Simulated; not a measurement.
**Property card for two-dimensional Cr2CF2**

Cr2CF2:
```xyz
5
Lattice="2.9174 0.0000 0.0000 -1.4587 2.5266 0.0000 0.0000 0.0000 36.0000" Properties=species:S:1:pos:R:3 pbc="T T F"
F      0.0000     0.0000    15.5813
Cr     1.4587     0.8422    16.9209
C      0.0000     0.0000    18.0000
Cr     0.0000     1.6844    19.0791
F      0.0000     0.0000    20.4187
```
The run is spin-polarised; directions of the spins, atom by atom: 0 ↑ ↓ ↑ 0.
The layer is periodic in x and y and isolated along z.

Method: plane-wave PAW PBE. Lattice and atoms are relaxed at this level; other levels are named.

**Structure**

```
Item                                        Result
-------------------------------------  -----------
In-plane lattice                       a = 2.917 Å
Distance between the outermost nuclei       4.84 Å
```

**Electronic structure**

```
Item                     Value
--------------------  --------
Electronic character  metallic
Work function          6.19 eV
```

**Magnetism**

```
Quantity                  Result
--------------  ----------------
Magnetic order     ferromagnetic
Net moment      0.81 μB per atom
```

Space group P-3m1 (M2XT2 MXene (hcp sites)-type). The layer was typed in or built on a layer type; whether it exists free-standing was not checked. Symmetry was held in the PBE relaxation; whether a distortion lowers the energy is not shown. Magnetic state: ferromagnetic, chosen from 4 collinear starts compared on coarse meshes (ties went to the first, and starts can fall back to one state), not a proven ground state. No Hubbard U is applied. The compound may be a true metal, but semilocal functionals without U, or a wrong spin order, can also close a gap.

Potentials: the later of the program's two PAW sets.
